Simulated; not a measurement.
The relaxed structure here is a generated cell of Nb: the first start was made by placing the elements on the sites of a structure type, and the end was not matched to a known phase here, so it may be hypothetical. Known forms of Nb include space group No. 229.

A relaxed structure of Nb. Computed with PBE (plane waves to 420 eV, PAW, scalar-relativistic).

```
CELL_PARAMETERS angstrom
      2.79243     1.61221     9.63881
     -2.79243     1.61221     9.63881
      0.00000    -3.22442     9.63881
ATOMIC_POSITIONS crystal
  Nb 0.04809 0.54439 0.04809
  Nb 0.04809 0.04809 0.54439
  Nb 0.54439 0.04809 0.04809
  Nb 0.95191 0.45561 0.95191
  Nb 0.95191 0.95191 0.45561
  Nb 0.45561 0.95191 0.95191
  Nb 0.20911 0.70351 0.20911
  Nb 0.20911 0.20911 0.70351
  Nb 0.70351 0.20911 0.20911
  Nb 0.79089 0.29649 0.79089
  Nb 0.79089 0.79089 0.29649
  Nb 0.29649 0.79089 0.79089
```

### Question
Determine the symmetry and give the standard cell with its independent sites.

### Answer
Space group R-3m, hexagonal axes (No. 166); a = b = 5.5849 Å, c = 28.9164 Å, α = β = 90.00°, γ = 120.00°

```
atom  site  symmetry       x       y       z
----  ----  --------  ------  ------  ------
Nb     18h        .m  0.3358  0.1679  0.1198
Nb     18h        .m  0.1685  0.3371  0.0406
```

### Question
Give the shortest distances between elements (the closest pairs, up to four, under 3.6 Å).

### Answer
Nb–Nb 2.71 Å.

```yaml
volume_per_atom: 21.70 Å³
density: 7.11 g/cm³
band_gap: zero (metallic)
Density of states at the Fermi level: about 1.1 states/eV/atom (0.05 eV Fermi–Dirac broadening, 8×8×8 k-mesh)
```

No spin polarisation in the result.

The run could not lose the symmetry of its start, so the end can be a saddle point.
